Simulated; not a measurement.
Q: Each is relaxed and computed with LDA (plane waves, PAW). Which is the only one with a gap?
A. LiBr, rock salt
B. LaAs, rock salt
C. SiW, rock salt
D. WC, rock salt

A: A, LiBr, rock salt. LiBr: gap 5.14 eV; SiW: metal; WC: metal; LaAs: metal. Constructed cells (a structure type filled with these elements, in neither database checked): SiW, rock salt. Not the usual ambient phase: WC, rock salt. Standing as an ambient phase not checked: LaAs, rock salt. Unstable at this level: SiW, rock salt. All cells were relaxed under the symmetry of their starts (and spin orders); stability against distortions was not tested throughout. Rows with no word on spin ran without spin polarisation. Scalar-relativistic: spin–orbit coupling is off unless named, which matters more the heavier the elements.

Potentials: the later of the program's two PAW sets.
